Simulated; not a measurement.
C as the six-layer (6H) polytype of diamond, not graphite, in space group P6_3/mmc (No. 194; C on 4f, C on 4f, C on 4e) at seven volumes, plane-wave PAW PBEsol, shape and atoms relaxed at each. One row is withheld.

```json
[
 {"V (Å³/atom)": "5.109", "P (GPa)": "50.43", "gap on the k-mesh (eV)": "4.56"},
 {"V (Å³/atom)": "5.277", "P (GPa)": "?", "gap on the k-mesh (eV)": "?"},
 {"V (Å³/atom)": "5.445", "P (GPa)": "14.51", "gap on the k-mesh (eV)": "4.40"},
 {"V (Å³/atom)": "5.614", "P (GPa)": "0.00", "gap on the k-mesh (eV)": "4.33"},
 {"V (Å³/atom)": "5.782", "P (GPa)": "-12.60", "gap on the k-mesh (eV)": "4.26"},
 {"V (Å³/atom)": "5.951", "P (GPa)": "-23.56", "gap on the k-mesh (eV)": "4.19"},
 {"V (Å³/atom)": "6.119", "P (GPa)": "-33.08", "gap on the k-mesh (eV)": "4.12"}
]
```

Fit the shown pressures and predict the withheld one.

P = (3/2)B₀(x^(7/2) − x^(5/2))[1 + (3/4)(B′ − 4)(x − 1)] with x = (V₀/V)^(2/3). Least squares on the six rows gives V₀ = 5.614 Å³/atom, B₀ = 450 GPa, B′ = 3.69. At V = 5.277, x = 1.0421 and P = 31.22 GPa. The run itself gave 31.20 GPa.

Do the same for the gap.

A parabola in y = ln(V/V₀) gives E_g = 4.33 + (-2.4)y + (0)y² eV; at y = -0.0619 that is 4.48 eV. The run gave 4.48 eV.

The first step of the workflow began from a Materials Project structure, measured or hypothetical. Its sites differ from those of the usual phase in this space group: another stacking or structure type. The PBEsol relaxation kept the symmetry of its start; whether a distortion lowers the energy is not shown.

Potentials: the later of the program's two PAW sets.
